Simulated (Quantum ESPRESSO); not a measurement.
```
CELL_PARAMETERS angstrom
      4.54535     0.00000     0.00000
      0.00000     5.51962     0.00000
      0.00000     0.00000     4.90920
ATOMIC_POSITIONS crystal
  Ti 0.50000 0.67299 0.75000
  Ti 0.50000 0.32701 0.25000
  Ti 0.00000 0.82701 0.25000
  Ti 0.00000 0.17299 0.75000
  O  0.72855 0.61828 0.08135
  O  0.27145 0.38172 0.91865
  O  0.77145 0.88172 0.58135
  O  0.22855 0.11828 0.41865
  O  0.22855 0.88172 0.91865
  O  0.77145 0.11828 0.08135
  O  0.27145 0.61828 0.41865
  O  0.72855 0.38172 0.58135
```
Geometry: a computed entry of the Materials Project; it was not checked against measured cells. It is TiO2 in Pbcn; whether this form has been observed was not checked. Stability against distortions was not tested. Forces on the atoms reach 0.13 eV/Å at this level. The run has no spin polarisation.

A lattice sum over point charges, one formal value an element (Ti +4, O -2), with no Sternheimer factor, costs far less than a self-consistent run. Taken along the main axis of each site's self-consistent tensor, it gives:

```csv
site,"V along that axis, point charges (a.u.)"
"Ti (atoms 1, 2, 3, 4)",0.009
"O (atoms 5, 6, 7, 8, 9, 10, …)",-0.169
```

Q: How do the values of PBE PAW (JTH datasets; density from pw.x of a modified build of Quantum ESPRESSO, gradients reconstructed from it by a script) compare?

A: 
```
site  Vzz, PAW (a.u.)  PAW over point charges
----  ---------------  ----------------------
Ti              0.291                      32
O              -0.271                     1.6
```
  Cores are frozen. Against all-electron runs on small test molecules, this scheme's |Vzz| missed by −2 to +6 % on O. Ti had no test against all-electron runs.
